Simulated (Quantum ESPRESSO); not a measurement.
## YCl3: field gradients at the nuclei

```yaml
crystal:
  lattice:
    - [3.45853, -5.98236, 0.00000]
    - [3.45853, 5.98236, 0.00000]
    - [-2.27692, 0.00000, 6.17628]
  atoms:
    - { symbol: Y, position: [0.16642, 0.83358, 0.00000] }
    - { symbol: Y, position: [0.83358, 0.16642, 0.00000] }
    - { symbol: Cl, position: [0.94316, 0.57836, 0.23767] }
    - { symbol: Cl, position: [0.05684, 0.42164, 0.76233] }
    - { symbol: Cl, position: [0.42164, 0.05684, 0.76233] }
    - { symbol: Cl, position: [0.57836, 0.94316, 0.23767] }
    - { symbol: Cl, position: [0.78974, 0.78974, 0.75846] }
    - { symbol: Cl, position: [0.21026, 0.21026, 0.24154] }
```
The cell comes from the Materials Project (a computed structure). It is YCl3 in C2/m; whether this form has been observed was not checked. Stability against distortions was not tested. The layers lie 3.2 Å apart; this gap hangs on dispersion, and neither it nor the stacking was checked against the measured crystal. The run has no spin polarisation.

Principal values are ordered |Vxx| ≤ |Vyy| ≤ |Vzz|, η = (Vxx − Vyy)/Vzz, and C_Q = eQVzz/h is given by its size. Cores are frozen. Against all-electron runs on small test molecules, this scheme's |Vzz| missed by −3 to −9 % on Cl. Y had no test against all-electron runs. The structure is static (0 K, no zero-point motion).

Quadrupole moments taken as inputs (sizes, barn, from the tables of PySCF and pymatgen): ³⁵Cl 0.0817.

Q: What do the calculations give at each independent site (field gradients by a PBE PAW density (pw.x of a modified build of Quantum ESPRESSO, JTH datasets) with the all-electron reconstruction of Petrilli and co-workers, 25 Ha, k-mesh 4×4×4 through Γ)?

A: 
```tsv
site	site symmetry	Vzz (a.u.)	η_Q	∣C_Q∣ (MHz)
Y (atoms 1, 2)	2	0.139	0.14	–
Cl1 (atoms 3, 4, 5, 6)	1	-0.419	0.52	8.04 (³⁵Cl)
Cl2 (atoms 7, 8)	m	-0.423	0.52	8.11 (³⁵Cl)
```
